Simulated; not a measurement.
Given:

InAs:
```
CELL_PARAMETERS angstrom
      3.49610     2.04815     0.00000
     -3.49610     2.04815     0.00000
     -2.29320     0.00000     3.31866
ATOMIC_POSITIONS crystal
  In 0.50000 0.50000 0.50000
  As 0.00000 0.00000 0.00000
```

This is the PBE-relaxed structure.

Q: All from PBE in a plane-wave PAW code, unless another level is named. Estimate the electronic character.

A: metallic (no gap).

Q: And the density of states at the Fermi level?

A: 0.64 states/eV per atom (mean over ±0.08 eV).

Q: Give the formation energy from the elements (no fitted shifts).

A: -0.040 eV/atom.

Space group C2/m. The cell is a constructed one that relaxed to a slightly distorted rock-salt structure, the type that InAs takes under pressure; here it is computed near zero pressure. It is not the phase usual at ambient conditions (space group No. 216). The cell lies within 0.08 Å of space group R-3m, so the lower symmetry may be a remainder of the relaxation. The cell keeps a stress of up to 0.2 GPa. The cell was relaxed with PBE under the symmetry of its start; whether a distortion lowers the energy is not shown. The references are the lowest solids computed at this level, not always the standard phases. Scalar-relativistic: spin–orbit coupling is off unless named, which matters more the heavier the elements.

Potentials: the later of the program's two PAW sets.
